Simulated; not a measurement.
# K2Pt: what symmetry allows forces and stress to be

```
CELL_PARAMETERS angstrom
0.00000 3.78146 3.78146
3.78146 0.00000 3.78146
3.78146 3.78146 0.00000
ATOMIC_POSITIONS crystal
K 0.76983 0.73017 0.76983
K 0.25000 0.25000 0.25000
Pt 0.00000 0.00000 0.00000
```

Theory: DFT PBEsol, scalar-relativistic, plane waves, PAW.

Plane waves to 420 eV, a k mesh through Γ of 6×6×6 on the computed 3-atom cell and Gaussian smearing (0.02 eV); no spin polarisation.

This distorted cell has space group Imm2, with 4 operations.

**Question.** Without a calculation: in which directions can each atom feel a force?

**Answer.** A force must be left unchanged by every operation that keeps its atom in place, so it lies in the space that those operations leave fixed. Atoms that the group maps onto each other feel forces of one size.
```json
{"atom": "K1", "site symmetry": "mm2", "operations at the site": "4", "equivalent to atom": "1", "allowed force (Cartesian)": "along (0.00, 1.00, 0.00)"}
{"atom": "K2", "site symmetry": "mm2", "operations at the site": "4", "equivalent to atom": "2", "allowed force (Cartesian)": "along (0.00, 1.00, 0.00)"}
{"atom": "Pt3", "site symmetry": "mm2", "operations at the site": "4", "equivalent to atom": "3", "allowed force (Cartesian)": "along (0.00, 1.00, 0.00)"}
```

That leaves 3 independent force components of 9, tied by 1 condition that the forces sum to zero, so 2 remain. A relaxation in this cell that keeps the symmetry moves the atoms in these directions alone.

**Question.** And the stress tensor?

**Answer.** It must be invariant under the point group, which leaves 3 independent components: yz, xy vanish; xx = zz.

**Question.** Do the computed values obey this?

**Answer.** Yes. Forces (eV/Å):
```
K1   0.000 -0.197  0.000
K2   0.000  0.081  0.000
Pt3  0.000  0.116  0.000
```

Stress (GPa, compression positive, xx yy zz yz xz xy): -0.49 -0.48 -0.49 0.00 0.22 0.00. The program imposes the same operations on density, forces and stress, so this confirms the analysis and is no independent test of the calculation.

Spin–orbit coupling is left out, which can shift energies with elements as heavy as these.

Cost: the PBEsol single point behind this (3 atoms in its input) took 5.3 s of wall time on one thread (processor not recorded). The program was a development build.
